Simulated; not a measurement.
The slice is one period of a {100} plane through atoms; its size isn't given.

Method: r2SCAN (plane waves to 500 eV, PAW, scalar-relativistic). Near the nuclei the fields are pseudised (PAW); where an atom keeps semicore shells as valence, they peak there.

```
|@@@@%#*+==-------------==+*#%@@@|
|@@@%%#*+=---------------=+*#%%@@|
|@@%%#*+==---------------==+*#%%@|
|%%%#**+=----:::::::::----=+**#%%|
|###**+==--:::::::::::::--==+**##|
|***++==--:::::::::::::::--==++**|
|+++===--:::::::::::::::::--===++|
|====---:::::.........:::::---===|
|==----::::.............::::----=|
|-----::::...............::::----|
|-----::::....       ....::::----|
|----::::....         ....::::---|
|----::::...           ...::::---|
|----::::...           ...::::---|
|----::::...           ...::::---|
|----::::...           ...::::---|
|----::::...           ...::::---|
|----::::...           ...::::---|
|----::::...           ...::::---|
|----::::....         ....::::---|
|-----::::....       ....::::----|
|-----::::...............::::----|
|==----::::.............::::----=|
|====---:::::.........:::::---===|
|+++===--:::::::::::::::::--===++|
|***++==--:::::::::::::::--==++**|
|###**+==--:::::::::::::--==+**##|
|%%%#**+=----:::::::::----=+**#%%|
|@@%%#*+==---------------==+*#%%@|
|@@@%%#*+=---------------=+*#%%@@|
|@@@@%#*+==-------------==+*#%@@@|
|@@@@%#*+==-------------==+*#%@@@|
```
Scale: ten equal steps from -2.17 (start of ' ') to 1.32 (end of '@'), in the order ' .:-=+*#%@'. Values: log₁₀ of the valence density in e/Å³. The map has 32 points along u (one character each, u = 0 at the left) and 32 along v (v = 0 in the bottom row). The scale is logarithmic, as a density can span decades between atoms and voids.

```
|xxxx9764222245788875422224679xxx|
|xxx987532222357787753222235789xx|
|xx99864321123567776532112346899x|
|99886532211234567654321122356889|
|87765432111223455543221112345677|
|66543322111122344432211112233456|
|44332221111112233322111111222334|
|22222111110011112111100111112222|
|22211111100000011100000011111122|
|22211111000000000000000001111122|
|22222211000000000000000001122222|
|44333221100000000000000011223334|
|65554322100000000000000012234555|
|77765432100000000000000012345677|
|88776543110000000000000113456778|
|88877543210000000000000123457788|
|88776543110000000000000113456778|
|77765432100000000000000012345677|
|65554322100000000000000012234555|
|44333221100000000000000011223334|
|22222211000000000000000001122222|
|22211111000000000000000001111122|
|22211111100000011100000011111122|
|22222111110011112111100111112222|
|44332221111112233322111111222334|
|66543322111122344432211112233456|
|87765432111223455543221112345677|
|99886532211234567654321122356889|
|xx99864321123567776532112346899x|
|xxx987532222357787753222235789xx|
|xxxx9764222245788875422224679xxx|
|xxxx9864222246788876422224689xxx|
```
Scale: ten equal steps from 0.00 (start of '0') to 0.61 (end of '9'), in the order '0123456789'. Values: electron localisation function (ELF). The map has 32 points along u (one character each, u = 0 at the left) and 32 along v (v = 0 in the bottom row). Points within 0.5 Å of a nucleus are blanked (x), as the pseudised field means little there.

Question: Which relaxed crystal do these maps come from?
A. GaAs (zinc blende)
B. InAs (zinc blende)
C. AgI (zinc blende)

Answer: C, AgI (zinc blende). Atoms on the slice: Ag at (0.00, 0.00)

All were relaxed with their symmetry unable to fall. Spin-orbit coupling is left out.
